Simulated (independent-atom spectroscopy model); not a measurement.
X-ray reflectivity of Al₂O₃ / Si

Model calculation of the specular X-ray reflectivity by Parratt recursion with Névot-Croce roughness and Henke factors; no beam divergence or background; θ is the grazing angle of incidence, not 2θ. Photon energy 8047.8 eV; layers from the top.

```
layer  density (g/cm³)  thickness (nm)  roughness of its top (nm)
Al₂O₃             3.93            2.13                       0.36
   Si             2.33       substrate                       0.68
```

(θ (°), log₁₀ R): (0.100, -0.01), (0.150, -0.01), (0.200, -0.03), (0.250, -0.73), (0.300, -1.20), (0.350, -1.50), (0.400, -1.72), (0.450, -1.91), (0.500, -2.07), (0.550, -2.21), (0.600, -2.34), (0.650, -2.47), (0.700, -2.58), (0.750, -2.70), (0.800, -2.81), (0.850, -2.91), (0.900, -3.02), (0.950, -3.12), (1.000, -3.23), (1.050, -3.33), (1.100, -3.43), (1.150, -3.54), (1.200, -3.64), (1.250, -3.75), (1.300, -3.85), (1.350, -3.96), (1.400, -4.06), (1.450, -4.16), (1.500, -4.26), (1.550, -4.37), (1.600, -4.46), (1.650, -4.56), (1.700, -4.65), (1.750, -4.74), (1.800, -4.82), (1.850, -4.90), (1.900, -4.98), (1.950, -5.05), (2.000, -5.11), (2.050, -5.18), (2.100, -5.24), (2.150, -5.30), (2.200, -5.35), (2.250, -5.41), (2.300, -5.46), (2.350, -5.52), (2.400, -5.57), (2.450, -5.63), (2.500, -5.68), (2.550, -5.74)

The reflectivity stays below one half from 0.25° on. Away from its ends the grid shows no minima deeper than 0.02 in log₁₀ R, and log₁₀ R is -5.7 at 2.55°.
